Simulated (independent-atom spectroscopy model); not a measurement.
**X-ray reflectivity of MoS₂ / CeO₂ / TaN / MgO**

Model calculation of the specular X-ray reflectivity by Parratt recursion with Névot-Croce roughness and Henke factors; no beam divergence or background; θ is the grazing angle of incidence, not 2θ. Photon energy 10000 eV; layers from the top.

| layer | density (g/cm³) | thickness (nm) | roughness of its top (nm) |
| --- | --- | --- | --- |
| MoS₂ | 4.93 | 12.3 | 0.67 |
| CeO₂ | 6.21 | 1.71 | 0.57 |
| TaN | 14.29 | 27.5 | 0.5 |
| MgO | 3.58 | substrate | 0.46 |

(θ (°), log₁₀ R): (0.070, -0.01), (0.090, -0.01), (0.110, -0.02), (0.130, -0.02), (0.150, -0.02), (0.170, -0.03), (0.190, -0.04), (0.210, -0.05), (0.230, -0.06), (0.250, -0.09), (0.270, -0.15), (0.290, -0.31), (0.310, -0.60), (0.330, -0.55), (0.350, -0.45), (0.370, -0.52), (0.390, -0.75), (0.410, -0.99), (0.430, -1.48), (0.450, -2.16), (0.470, -2.30), (0.490, -2.04), (0.510, -1.90), (0.530, -2.11), (0.550, -2.07), (0.570, -1.80), (0.590, -1.85), (0.610, -2.28), (0.630, -2.81), (0.650, -2.59), (0.670, -2.68), (0.690, -3.05), (0.710, -2.97), (0.730, -3.03), (0.750, -3.66), (0.770, -3.02), (0.790, -2.58), (0.810, -2.58), (0.830, -2.97), (0.850, -3.77)

The reflectivity stays below one half from 0.29° on. Away from its ends the grid shows 6 minima deeper than 0.02 in log₁₀ R, and log₁₀ R is -3.8 at 0.85°.
